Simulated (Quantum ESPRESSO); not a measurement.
## Ge4AlSi2N (input and log of a self-consistent run)

Simulated, not a measurement. The program is pw.x of Quantum ESPRESSO 7.5 (plane-wave density functional theory). The cell is made up: 8 atoms on a zincblende/diamond lattice, with randomly drawn elements, strain and displacements, not relaxed. PseudoDojo standard norm-conserving files (v0.5 for PBE, v0.4.1 for LDA and PBEsol) set the functional; there is no spin polarisation, spin-orbit coupling or dispersion term, and the masses in the input are unused placeholders.

Input:

```
&control calculation='scf', pseudo_dir='./dojo.nc.sr.pbe.v0_5.standard.upf', outdir='./o', disk_io='low', tprnfor=.true., tstress=.true. /
&system ibrav=0, nat=8, ntyp=4, nbnd=46, ecutwfc=84.00895049, nosym=.true., tot_charge=0,
 occupations='smearing', smearing='fd', degauss=0.0073498644
/
&electrons conv_thr=7.350e-09, electron_maxstep=60, /
ATOMIC_SPECIES
Al 1.0 Al.upf
Ge 1.0 Ge.upf
N 1.0 N.upf
Si 1.0 Si.upf
CELL_PARAMETERS angstrom
5.7179 0.0558 -0.0178
0.0558 5.9246 0.0051
-0.0178 0.0051 5.8219
ATOMIC_POSITIONS angstrom
Ge 0.0417 -0.0357 -0.0226
Ge -0.0071 2.9407 2.9389
Ge 2.9094 0.0007 2.8884
Al 2.915 3.043 -0.1507
Ge 1.5478 1.5868 1.3965
Si 1.4566 4.487 4.3875
N 4.202 1.5414 4.3133
Si 4.19 4.5308 1.4459
K_POINTS automatic
6 6 6 1 1 1
```

The log is shortened where brackets say so; the opening notice, blank lines, dates and the lines on written files are dropped, and the path of the files is cut. It prints rydbergs, bohrs and kilobars, and counts compression as positive stress.

```
     Program PWSCF v.7.5
     Parallel version (MPI & OpenMP), running on       4 processor cores
     Number of MPI processes:                 4
     Threads/MPI process:                     1
     [start-up lines left out]
     bravais-lattice index     =            0
     lattice parameter (alat)  =      10.8058  a.u.
     unit-cell volume          =    1330.7992 (a.u.)^3
     number of atoms/cell      =            8
     number of atomic types    =            4
     number of electrons       =        72.00
     number of Kohn-Sham states=           46
     kinetic-energy cutoff     =      84.0090  Ry
     charge density cutoff     =     336.0358  Ry
     scf convergence threshold =      7.3E-09
     mixing beta               =       0.7000
     number of iterations used =            8  plain     mixing
     Exchange-correlation= PBE
                           (   1   4   3   4   0   0   0)
     [axes and pseudopotential details left out]
   Cartesian axes
     site n.     atom                  positions (alat units)
         1        Ge     tau(   1) = (   0.0072925  -0.0062432  -0.0039523  )
         2        Ge     tau(   2) = (  -0.0012416   0.5142702   0.5139554  )
         3        Ge     tau(   3) = (   0.5087965   0.0001224   0.5051240  )
         4        Al     tau(   4) = (   0.5097758   0.5321605  -0.0263544  )
         5        Ge     tau(   5) = (   0.2706796   0.2774999   0.2442202  )
         6        Si     tau(   6) = (   0.2547305   0.7846875   0.7672869  )
         7        N      tau(   7) = (   0.7348466   0.2695604   0.7543108  )
         8        Si     tau(   8) = (   0.7327481   0.7923472   0.2528593  )
     number of k points=   108  Fermi-Dirac smearing, width (Ry)=  0.0073
     Number of k-points >= 100: set verbosity='high' to print them.
     Dense  grid:   138391 G-vectors     FFT dimensions: (  64,  72,  72)
     Estimated max dynamical RAM per process >     523.41 MB
     Estimated total dynamical RAM >       1.95 GB
     Initial potential from superposition of free atoms
     starting charge      71.9930, renormalised to      72.0000
     Starting wfcs are   52 randomized atomic wfcs
     total cpu time spent up to now is       19.3 secs
     per-process dynamical memory:   444.8 Mb
     Self-consistent Calculation
     iteration #  1     ecut=    84.01 Ry     beta= 0.70
     Davidson diagonalization with overlap
     ethr =  1.00E-02,  avg # of iterations =  3.6
     total cpu time spent up to now is       72.3 secs
     total energy              =    -756.13459441 Ry
     estimated scf accuracy    <       0.76217678 Ry
     iteration #  2     ecut=    84.01 Ry     beta= 0.70
     Davidson diagonalization with overlap
     ethr =  1.06E-03,  avg # of iterations =  7.2
     total cpu time spent up to now is      123.7 secs
     total energy              =    -755.86888019 Ry
     estimated scf accuracy    <       6.52389583 Ry
     iteration #  3     ecut=    84.01 Ry     beta= 0.70
     Davidson diagonalization with overlap
     ethr =  1.06E-03,  avg # of iterations =  5.1
     total cpu time spent up to now is      179.3 secs
     total energy              =    -756.57301473 Ry
     estimated scf accuracy    <       0.05683911 Ry
     iteration #  4     ecut=    84.01 Ry     beta= 0.70
     Davidson diagonalization with overlap
     ethr =  7.89E-05,  avg # of iterations =  5.4
     total cpu time spent up to now is      232.9 secs
     total energy              =    -756.58500364 Ry
     estimated scf accuracy    <       0.00780850 Ry
     iteration #  5     ecut=    84.01 Ry     beta= 0.70
     Davidson diagonalization with overlap
     ethr =  1.08E-05,  avg # of iterations =  5.2
     total cpu time spent up to now is      283.6 secs
     total energy              =    -756.58605447 Ry
     estimated scf accuracy    <       0.00491519 Ry
     [iterations 6 to 7 left out]
     iteration #  8     ecut=    84.01 Ry     beta= 0.70
     Davidson diagonalization with overlap
     ethr =  1.50E-08,  avg # of iterations =  4.0
     total cpu time spent up to now is      417.1 secs
     total energy              =    -756.58682329 Ry
     estimated scf accuracy    <       0.00000407 Ry
     iteration #  9     ecut=    84.01 Ry     beta= 0.70
     Davidson diagonalization with overlap
     ethr =  5.65E-09,  avg # of iterations =  2.0
     total cpu time spent up to now is      460.6 secs
     total energy              =    -756.58682426 Ry
     estimated scf accuracy    <       0.00000030 Ry
     iteration # 10     ecut=    84.01 Ry     beta= 0.70
     Davidson diagonalization with overlap
     ethr =  4.16E-10,  avg # of iterations =  2.0
     total cpu time spent up to now is      503.7 secs
     total energy              =    -756.58682432 Ry
     estimated scf accuracy    <       0.00000004 Ry
     iteration # 11     ecut=    84.01 Ry     beta= 0.70
     Davidson diagonalization with overlap
     ethr =  5.70E-11,  avg # of iterations =  2.4
     total cpu time spent up to now is      546.2 secs
     total energy              =    -756.58682433 Ry
     estimated scf accuracy    <          9.7E-09 Ry
     iteration # 12     ecut=    84.01 Ry     beta= 0.70
     Davidson diagonalization with overlap
     ethr =  1.35E-11,  avg # of iterations =  2.0
     total cpu time spent up to now is      587.8 secs
     End of self-consistent calculation
     [lines on levels left out]
!    total energy              =    -756.58682433 Ry
     estimated scf accuracy    <          3.4E-10 Ry
     smearing contrib. (-TS)   =      -0.00509360 Ry
     internal energy E=F+TS    =    -756.58173073 Ry
     The total energy is F=E-TS. E is the sum of the following terms:
     one-electron contribution =    -475.46765829 Ry
     hartree contribution      =     275.68989999 Ry
     xc contribution           =    -188.01913062 Ry
     ewald contribution        =    -368.78484182 Ry
     convergence has been achieved in  12 iterations
     Forces acting on atoms (cartesian axes, Ry/au):
     atom    1 type  2   force =    -0.03751913    0.03114111    0.00757926
     atom    2 type  2   force =    -0.02948430   -0.00647331    0.01075253
     atom    3 type  2   force =    -0.01187577    0.05012284    0.04474921
     atom    4 type  1   force =     0.04553197   -0.04963564   -0.01742363
     atom    5 type  2   force =    -0.01610452   -0.01456071    0.00500535
     atom    6 type  4   force =    -0.00927914    0.00447383   -0.03482858
     atom    7 type  3   force =     0.00724368    0.00875291    0.00338476
     atom    8 type  4   force =     0.05148722   -0.02382103   -0.01921891
     Total force =     0.136022     Total SCF correction =     0.000095
     Computing stress (Cartesian axis) and pressure
          total   stress  (Ry/bohr**3)                   (kbar)     P=      -82.45
  -0.00051710  -0.00010655   0.00002996          -76.07      -15.67        4.41
  -0.00010655  -0.00062224  -0.00001817          -15.67      -91.53       -2.67
   0.00002996  -0.00001817  -0.00054215            4.41       -2.67      -79.75
     init_run     :     18.21s CPU     18.87s WALL (       1 calls)
     electrons    :    563.97s CPU    568.52s WALL (       1 calls)
     forces       :      5.12s CPU      5.22s WALL (       1 calls)
     stress       :     17.99s CPU     18.16s WALL (       1 calls)
     [timing details left out]
     PWSCF        :  10m 5.88s CPU  10m11.53s WALL
     JOB DONE.
```

In other units: free energy -10293.888 eV for the cell, pressure -8.25 GPa, largest force component 1.324 eV/Å. A rerun of a related cell, with the same atoms placed differently, at 1437 eV and a 8 x 8 x 8 mesh moved values by no more than 0.003 eV in energy, 0.02 GPa in stress and 0.006 eV/Å in force.